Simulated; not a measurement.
Input:

Input:
```yaml
crystal:
  lattice:
    - [0.0, 2.5579005649, 2.5579005649]
    - [2.5579005649, 0.0, 2.5579005649]
    - [2.5579005649, 2.5579005649, 0.0]
  atoms:
    - { symbol: Zr, position: [0.0, 0.0, 0.0] }
    - { symbol: O, position: [0.25, 0.25, 0.25] }
    - { symbol: O, position: [0.75, 0.75, 0.75] }
kpoints:
  mp_grid: { grid: [9, 9, 9] }
  band_path:
    path:
      - [[0.0, 0.0, 0.0], [0.5, 0.0, 0.5], [0.625, 0.25, 0.625]]  # Γ-X-U
      - [[0.375, 0.375, 0.75], [0.0, 0.0, 0.0], [0.5, 0.5, 0.5], [0.5, 0.25, 0.75], [0.5, 0.0, 0.5]]  # K-Γ-L-W-X
      - [VBM, CBM]
    npoints: 18
basis: { xc_grid: 2 }
hamiltonian:
  xc: pbe
  pseudopotentials: { kind: paw }
scf:
  n_extra_bands: 8
  convergence: { dr2_threshold: 0.0000000001 }
  occupations: { method: fixed }
checkpoint: { write: static.run }
output:
  forces: true
  stress: true
  eigenvalues: true
  cutoff_correction: 700 eV
  dos:
    e_range: [-15.0, 12.0]
    de: 0.05
    nscf_kmesh: { grid: [14, 14, 14] }
    projected: { site_lists: { cell: [O, Zr] } }
```

Output (shortened):

```
Pseudopotential: Zr, paw, valence charge 12
Pseudopotential: O, paw, valence charge 6
Functional definition: PBE
Crystal: 3 atoms, lattice volume = 33.472 Å³
Basis set: ecut = 420 eV, 645 PW (Γ), exchange–correlation on 50×50×50 points (8 copies of the dense FFT grid, shifted against one another)
Bands: 20, of which v1, the nominal top of the filled ones, is band 12 counted from 1 (11 counted from 0)
Symmetry: 48 space group operations
Space group: Fm-3m (ITA 225), of the structure as read, at distance tolerance 3.2e-5 Å
k-points: 35 of 729
SCF iter   1: F=—  HF=-5323.820956 eV  |F-HF|=—  |Δ(HF+E_count)|=         —  Δρ=2.12e-3  dr2=1.05e-3  ethr=1.77e-3  ⟨swp⟩=4.0  Hψ=2822  notcnv=0  defer=210
preconditioner: auto → none
SCF iter   2: F=—  HF=-5323.820171 eV  |F-HF|=—  |Δ(HF+E_count)|=   7.85e-4  Δρ=1.38e-3  dr2=5.09e-4  ethr=4.36e-6  ⟨swp⟩=2.0  Hψ=1466  notcnv=0  defer=210
SCF iter   3: F=—  HF=-5323.820072 eV  |F-HF|=—  |Δ(HF+E_count)|=   9.89e-5  Δρ=5.63e-4  dr2=1.94e-5  ethr=2.12e-6  ⟨swp⟩=2.2  Hψ=891  notcnv=0  defer=210
SCF iter   4: F=—  HF=-5323.820220 eV  |F-HF|=—  |Δ(HF+E_count)|=   1.48e-4  Δρ=1.75e-4  dr2=2.04e-6  ethr=8.08e-8  ⟨swp⟩=2.0  Hψ=923  notcnv=0  defer=123
SCF iter   5: F=—  HF=-5323.820229 eV  |F-HF|=—  |Δ(HF+E_count)|=   8.39e-6  Δρ=1.74e-5  dr2=3.71e-8  ethr=8.48e-9  ⟨swp⟩=2.1  Hψ=1042  notcnv=0  defer=100
SCF iter   6: F=—  HF=-5323.820229 eV  |F-HF|=—  |Δ(HF+E_count)|=   7.27e-8  Δρ=3.17e-6  dr2=2.12e-9  ethr=1.55e-10  ⟨swp⟩=2.2  Hψ=1019  notcnv=0  defer=101
SCF iter   7: F=—  HF=-5323.820229 eV  |F-HF|=—  |Δ(HF+E_count)|=  1.57e-10  Δρ=1.12e-6  dr2=2.48e-10  ethr=8.84e-12  ⟨swp⟩=2.4  Hψ=817  notcnv=0  defer=101
SCF iter   8: F=-5323.820229 eV  HF=-5323.820229 eV  |F-HF|=4.55e-12  |Δ(HF+E_count)|=  3.09e-11  Δρ=1.92e-7  dr2=7.29e-12  ethr=1.00e-12  ⟨swp⟩=9.5  Hψ=3181  notcnv=0
SCF 1 converged in 8 iterations: F = -5323.820229 eV  dr2 = 7.29e-12
NSCF: frozen V_eff on 16 k-points
NSCF: frozen V_eff on 16 k-points
NSCF: frozen V_eff on 16 k-points
NSCF: frozen V_eff on 4 k-points
NSCF: frozen V_eff on 6 k-points
NSCF: frozen V_eff on 5 k-points
NSCF: frozen V_eff on 5 k-points
NSCF: frozen V_eff on 5 k-points
NSCF: frozen V_eff on 3 k-points
NSCF: frozen V_eff on 129 k-points
NSCF: frozen V_eff on 104 k-points
SCF converged after 8 iterations
Free energy (F): -5323.820229 eV
Harris-Foulkes:  -5323.820229 eV  (|F-HF|=4.55e-12)
Internal energy: -5323.820229 eV  (E = F + TS)
E sigma→0 (E₀):  -5323.820229 eV
Estimated correction to a cutoff of 700 eV: -0.012194 eV
Fermi energy:    11.857822 eV
--- Per-component energies (eV) ---
  E_band       = -66.646424
  E_kinetic    = 686.595744
  E_local      = -1151.660775  (includes V_loc(G=0)·N_el)
  E_nonlocal   = 171.100156
  E_hartree    = 379.848179
  E_xc         = -311.770286
  E_vxc        = -382.581272  (∫ρ·V_xc dr)
  E_paw        = -3268.711720  (= ΣΔE_a)
  E_vpaw       = -149.801543  (= ΣTr[D̂ρ^β])
  E_aug_tail   = 0.004985  (compensation charges beyond the density's cutoff)
  E_ewald      = -1829.226512
  E_smearing   =  0.000000  (= −TS)
  E_closure    =  0.000000  (closes the sum)
  Σ components = -5323.820229   (vs F -5323.820229, Δ=0.00e0)
  [band-id]    e_kinetic+e_local+e_nonlocal+2·e_hartree+e_vxc+e_vpaw+e_augmentation_tail = -66.646345   (vs E_band -66.646424, Δ=7.86e-5)
--- Forces (eV/Å), atoms counted from 1 ---
  atom   1  Zr     0.00000000     0.00000000     0.00000000
  atom   2  O      0.00000000     0.00000000     0.00000000
  atom   3  O      0.00000000     0.00000000     0.00000000
  max |Σ_I F_I| component: 8.10e-18 eV/Å
--- Stress (GPa, compression-positive) ---
        0.007582       0.000000       0.000000
        0.000000       0.007582       0.000000
        0.000000       0.000000       0.007582
  P = ⅓ Tr σ = 0.0076 GPa (0.076 kbar)
--- Band table (eV; the first three rows and the last of 35) ---
  k-point 0: bands = ["-36.2467", "-14.0637", "-14.0637", "-14.0637", "-6.2182", "-3.7134", "6.7632", "6.7632", "6.7632", "11.3794", "11.3794", "11.3794", "15.2243", "15.2243", "18.3743", "21.0882", "21.0882", "21.0882", "26.1737", "26.1737"]
  k-point 1: bands = ["-36.2417", "-14.1466", "-14.0714", "-14.0714", "-6.0516", "-3.8351", "6.8808", "6.8808", "7.0882", "11.0830", "11.1575", "11.1575", "15.4502", "15.4502", "18.7695", "20.6656", "20.9108", "20.9108", "25.8843", "26.5555"]
  k-point 2: bands = ["-36.2289", "-14.3456", "-14.0910", "-14.0910", "-5.6597", "-4.0859", "7.1840", "7.1840", "7.8989", "10.4476", "10.7246", "10.7246", "15.8316", "15.8316", "18.8072", "20.5409", "20.5409", "20.6545", "25.2434", "27.6222"]
  k-point 34: bands = ["-36.1901", "-14.5474", "-14.4452", "-14.2206", "-4.5734", "-4.4931", "7.1186", "7.5182", "9.2852", "9.6947", "10.6514", "11.5657", "16.2109", "16.3947", "18.0452", "18.2486", "19.2362", "23.8933", "27.1362", "27.9452"]
```

Cost: about 6 core-seconds (a rough figure) on shared cores.

This is a known high-temperature phase of the composition, computed here at zero pressure and temperature. Symmetry was held in the PBE relaxation; whether a distortion lowers the energy is not shown. No spin polarisation was allowed. Spin–orbit coupling is left out wherever it is not named.

Potentials: the later of the program's two PAW sets.

The program is a plane-wave DFT code.
